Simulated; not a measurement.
Calculated coordination and ³³S quadrupole coupling for MgTiInS4

Cell: a computed structure from the Materials Project (it need not be an observed phase).

Space group Imma (No. 74); a = 7.3642, b = 7.6226, c = 10.8066 Å.

| site | Wyckoff | site symmetry | x | y | z |
| --- | --- | --- | --- | --- | --- |
| Mg | 4e | mm2 | 0.5000 | 0.7500 | 0.8736 |
| Ti | 4d | .2/m. | 0.2500 | 0.7500 | 0.2500 |
| In | 4a | 2/m.. | 0.0000 | 0.5000 | 0.0000 |
| S7 | 8h | m.. | 0.0000 | 0.9765 | 0.2480 |
| S8 | 8i | .m. | 0.2440 | 0.2500 | 0.9803 |

One atom of each set is listed; the run and its k-mesh use a cell of 14 atoms with edges of 7.57, 7.57, 7.57 Å.

Level of theory: DFT, PBE, plane waves and PAW, scalar-relativistic, collinear spin, 420 eV cutoff, Γ-centred 6×6×6 k-points, Fermi–Dirac smearing 0.05 eV. Start moments as typed (μB): 1 on each Ti, none on the rest.

Q(³³S) = -69.40 mb.

(1) Order the S environments from the weakest to the strongest quadrupole coupling.
A. S7: 1 Mg at 2.49 Å, 2 Ti at 2.52 Å, 1 In at 2.69 Å
B. S8: 1 Mg at 2.46 Å, 1 Ti at 2.49 Å, 2 In at 2.63 Å

## Answers

(1) A (3.08 MHz, η = 0.58), B (4.28 MHz, η = 0.66).

With no gap above 0.1 eV, as in a metal, the gradients can converge slowly in k. Without spin–orbit coupling (the program notes it for In) the gradients can shift by some per cent, and by up to a factor of two, as the program warns. Semilocal functionals can leave a metal where correlation in the d or f shell opens a gap in the real compound, and that would change the values at and beside Ti. All moments are parallel here, as the start or the cell imposes; many such compounds order antiparallel, where fields and spin densities carried over to other atoms largely cancel. The magnetic order is the one that the run reached from its start moments, not necessarily the measured one (the real compound may not order at all).

The run behind this (14 atoms in its input) needed 3.6 min (wall time) on one thread of Arm Neoverse V2, with a peak memory of 1.6 GiB. Launch command: `dft run input.yaml --threads 1 --pin off --max-ram 3072MiB --backend cpu --events-out ev --progress --plain --runs-dir out`. The host was shared with other jobs. The program was a development build.
